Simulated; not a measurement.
NaLiZnS2 in space group P3m1 (No. 156; Pearson symbol hP5) at seven volumes, DFT-r²SCAN with PAW potentials, shape and atoms relaxed at each. One row is withheld.

```
V (Å³/atom)  P (GPa)  gap on the k-mesh (eV)
-----------  -------  ----------------------
16.549          5.12                    2.78
17.094             ?                       ?
17.640          1.43                    2.57
18.185          0.00                    2.47
18.731         -1.19                    2.39
19.276         -2.20                    2.31
19.822         -3.04                    2.23
```

Question: Fit the shown pressures and predict the withheld one.

Answer: P = (3/2)B₀(x^(7/2) − x^(5/2))[1 + (3/4)(B′ − 4)(x − 1)] with x = (V₀/V)^(2/3). Least squares on the six rows gives V₀ = 18.187 Å³/atom, B₀ = 43.3 GPa, B′ = 4.75. At V = 17.094, x = 1.0422 and P = 3.11 GPa. The run itself gave 3.12 GPa.

Question: Do the same for the gap.

Answer: A parabola in y = ln(V/V₀) gives E_g = 2.47 + (-3.0)y + (2)y² eV; at y = -0.0620 the fit, before its coefficients are rounded, gives 2.67 eV. The run gave 2.68 eV.

The workflow started from a Materials Project entry (that database holds measured and hypothetical structures alike); the Crystallography Open Database copy checked does not list it. Its standing as an ambient phase is unchecked. The cell was relaxed with r²SCAN under the symmetry of its start; whether a distortion lowers the energy is not shown.

Potentials: the later of the program's two PAW sets.
